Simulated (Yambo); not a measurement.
Yambo run on a free-standing WSe2 monolayer (symmetry P-6m2, slab cell 16.3 Å high). The wavefunctions are PBE (stringent potentials; Quantum ESPRESSO, PseudoDojo norm-conserving, 104 Ry, without SOC) ones on a 6×6×1 mesh (31 occupied bands); a = 3.271 Å, b = 3.271 Å, c = 16.300 Å, α = 90.00°, β = 90.00°, γ = 120.00°.

Yambo input:

```
rim_cut
HF_and_locXC
RandQpts= 1000000
RandGvec= 2 Ry
CUTGeo= "slab z"
EXXRLvcs= 104 Ry
VXCRLvcs= 416 Ry
% QPkrange
 1 | 1 | 31 | 32 |
 4 | 4 | 31 | 32 |
 5 | 5 | 31 | 32 |
 7 | 7 | 31 | 32 |
%
```

k points by index: 1 = Γ, 4 = M, 5 = (0.167, 0.167), 7 = K.

The o-*.hf file then holds:

```
#    K-point    Band    Eo [eV]    Ehf [eV]    Vxc [eV]    Vnlxc [eV]
#
    1    31    -0.420148    -1.276190    -14.59553    -15.45157
    1    32    3.048341    7.484835    -16.00164    -11.56515
    4    31    -0.870569    -2.922269    -15.04730    -17.09900
    4    32    2.525763    7.747304    -17.40306    -12.18152
    5    31    -0.808598    -1.931714    -15.58538    -16.70849
    5    32    1.690180    5.674302    -14.52078    -10.53666
    7    31    0.000000    -0.376434    -15.25983    -15.63627
    7    32    1.694230    6.012940    -16.30528    -11.98657
```
Exchange alone, without screening.

Geometry relaxed with PBEsol.
